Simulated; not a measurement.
HfO2:
```
HfO2
1.0
    5.04641     0.00000     0.00000
    0.00000     9.98273     0.00000
    0.00000     0.00000     5.21867
Hf O
8 16
Direct
  0.75422   0.11530   0.46431
  0.24578   0.88470   0.53569
  0.74578   0.88470   0.96431
  0.25422   0.11530   0.03569
  0.25422   0.38470   0.53569
  0.74578   0.61530   0.46431
  0.24578   0.61530   0.03569
  0.75422   0.38470   0.96431
  0.99747   0.47678   0.26159
  0.00253   0.52322   0.73841
  0.50253   0.52322   0.76159
  0.49747   0.47678   0.23841
  0.49747   0.02322   0.73841
  0.50253   0.97678   0.26159
  0.00253   0.97678   0.23841
  0.99747   0.02322   0.76159
  0.62779   0.29035   0.62493
  0.37221   0.70965   0.37507
  0.87221   0.70965   0.12493
  0.12779   0.29035   0.87507
  0.12779   0.20965   0.37507
  0.87221   0.79035   0.62493
  0.37221   0.79035   0.87507
  0.62779   0.20965   0.12493
```

This is the PBEsol-relaxed structure. Cartesian axes are those of the cell as given.

All from plane-wave PAW PBEsol, unless another level is named. Predict the Born charges (a third of the trace).

Hf +5.24, O -2.65 to -2.59 e.

And the electronic dielectric constant ε∞ (DFPT)?

5.03 (xx), 5.29 (yy), 5.17 (zz).

Space group Pbca. The workflow started from a Materials Project entry (that database holds measured and hypothetical structures alike); the Crystallography Open Database files this formula in space group No. 61, but the cells were not matched. It is not the phase usual at ambient conditions (monoclinic, space group No. 14). Symmetry was held in the PBEsol relaxation; its stability against distortions is not shown here. No spin polarisation was allowed. Spin–orbit coupling is left out wherever it is not named.

Potentials: the earlier of the program's two PAW sets. The files were generated under PBE; for other functionals the program regenerates the frozen cores, and for LDA and PBEsol the local potential too.
